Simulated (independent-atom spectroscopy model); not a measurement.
Simulated ion backscattering from a thin film (Rutherford cross sections with L'Ecuyer screening, mean atomic weights, no energy loss or resonances); ideal resolution, and atoms about as light as the ion give no peak. Conditions: 1.5 MeV ⁴He ions, scattering angle 170°.

Task: Every element of the compound shows at least one peak. Which elements are present, and in what ratio?

```tsv
energy (keV)	relative intensity
544	16.9
775	10.2
1128	100.0
```

In this model the signal per atom, relative to the largest, is 0.0845 for the peak at 544, 0.205 for the peak at 775, 1.00 for the peak at 1128.

Result: MgFe₂O₄. Assignments: 544 O, 775 Mg, 1128 Fe. Intensity over signal per atom gives O 16.9/0.0845 ≈ 200, Mg 10.2/0.205 ≈ 50, Fe 100.0/1.00 ≈ 100, in the ratio 4 : 1 : 2.
